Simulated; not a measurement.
ZnCu₂SiTe₄:
```
ZnCu2SiTe4
1.0
   -2.98907     2.98907     5.95020
    2.98907    -2.98907     5.95020
    2.98907     2.98907    -5.95020
Zn Si Cu Te
1 1 2 4
Direct
  0.00000   0.00000   0.00000
  0.50000   0.50000   0.00000
  0.75000   0.25000   0.50000
  0.25000   0.75000   0.50000
  0.38774   0.87134   0.00000
  0.12866   0.12866   0.51640
  0.87134   0.38774   0.00000
  0.61226   0.61226   0.48360
```

Relaxed with r²SCAN.

Question: Give charges and volumes of the independent atoms from Bader basins, r²SCAN (plane waves, PAW).

Answer: 

```csv
atom,Bader charge (e),Bader volume (Å³)
Zn1,+0.58,17.4
Si2,+0.77,17.6
Cu3,+0.20,16.8
Te5,-0.44,36.0
```

Space group I-42m. The workflow started from a Materials Project entry (that database holds measured and hypothetical structures alike); the Crystallography Open Database copy checked does not list it. Its standing as an ambient phase is unchecked. The r²SCAN relaxation kept the symmetry of its start; whether a distortion lowers the energy is not shown. No spin polarisation was allowed. Spin–orbit coupling is left out wherever it is not named.

Potentials: the later of the program's two PAW sets.
